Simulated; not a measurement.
This LiPb structure is the end of a relaxation. It comes from a database structure that was distorted and then relaxed.

The calculation used an electronic-structure code, DFT PBE, scalar-relativistic, plane waves, PAW. Cutoff 420 eV, Γ-centred mesh, Gaussian smearing, no spin polarisation.

```xyz
2
Lattice="3.5712 0.0000 0.0000 0.0000 3.5712 0.0000 0.0000 0.0000 3.5712" Properties=species:S:1:pos:R:3 pbc="T T T"
Li    1.7856    1.7856    1.7856
Pb    0.0000    0.0000    0.0000
```

The zero of energy is the elements' standard structures at the same level; no fitted shifts are applied.

Task: What space group does it have?

Result: Pm-3m (No. 221), the caesium chloride type. Conventional cell: a = 3.571 Å. Li has 8 Pb at 3.09 Å and 6 Li at 3.57 Å; around Pb lie 8 Li at 3.09 Å and 6 Pb at 3.57 Å.

Task: How far does it lie from the elements in energy?

Result: −0.28 eV/atom. It lies below the elements, which doesn't yet make it stable against other compounds or structures.

Task: Is it a metal?

Result: Yes, bands cross the Fermi level on the 10×14×10 mesh.

The last run used a 10×14×10 mesh (in the run's order of axes) for its 4-atom cell and Gaussian smearing of 0.10 eV. The end has Pmma (No. 51) at a tolerance of 0.01 Å; the cell shown is made exact in the group found at 0.05 Å. These runs have no spin–orbit coupling, which can matter for Pb. A later test with randomly moved atoms ended 3 meV/atom higher, in P4/mmm at a loose tolerance, which is no clear verdict on its stability.

Wall-clock times with 4 atoms in the input, where recorded: PBE single point, 5.6 s; PBE cell relaxation (2 runs), 33 s to 2.5 min each. They ran on one thread of Arm Neoverse V1. Launch command: `dft run input.yaml --threads 1 --pin off --max-ram 2560MiB --backend cpu --events-out ev --progress --plain --runs-dir out`. This isn't a like-for-like benchmark. The hosts were shared, and the program was a development build.
